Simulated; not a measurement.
Yb₃PbO:
```xyz
5
Lattice="4.7892 0.0000 0.0000 0.0000 4.7892 0.0000 0.0000 0.0000 4.7892" Properties=species:S:1:pos:R:3 pbc="T T T"
Pb     0.0000     0.0000     0.0000
O      2.3946     2.3946     2.3946
Yb     0.0000     2.3946     2.3946
Yb     2.3946     0.0000     2.3946
Yb     2.3946     2.3946     0.0000
```

Relaxed with r²SCAN. Special points in fractions of this cell's reciprocal vectors: Γ (0.000, 0.000, 0.000); X (0.000, 0.500, 0.000); M (0.500, 0.500, 0.000); R (0.500, 0.500, 0.500).

List the band energies nearest the Fermi level at these points for plane-wave PAW r²SCAN.

In eV from the Fermi level; about four levels below and three above (degenerate sets whole), none deeper than 8.9 eV; points with the same levels are listed once.

```json
[
 {"k": "Γ", "below": "-0.18 -0.18 -0.16 -0.16 -0.16", "above": "0.30 0.30 0.30"},
 {"k": "X", "below": "-0.18 -0.17 -0.17 -0.13 -0.13", "above": "0.91 1.04 2.20"},
 {"k": "M", "below": "-0.20 -0.20 -0.20 -0.20 -0.18 -0.15 -0.15", "above": "1.35 2.16 2.16"},
 {"k": "R", "below": "-0.14 -0.14 -0.14 -0.14", "above": "0.51 0.51 0.51"}
]
```

Space group Pm-3m (anti-perovskite). The workflow started from an entry of the Crystallography Open Database (COD). Its standing as an ambient phase is unchecked. The r²SCAN relaxation kept the symmetry of its start; whether a distortion lowers the energy is not shown. The workflow began spin-polarised and lost its moments. The 4f shell is in the valence. No Hubbard U is applied. The compound may be a true metal, but semilocal functionals without U, or a wrong spin order, can also close a gap. Scalar-relativistic: spin–orbit coupling is off unless named, which matters more the heavier the elements.

Potentials: the later of the program's two PAW sets.
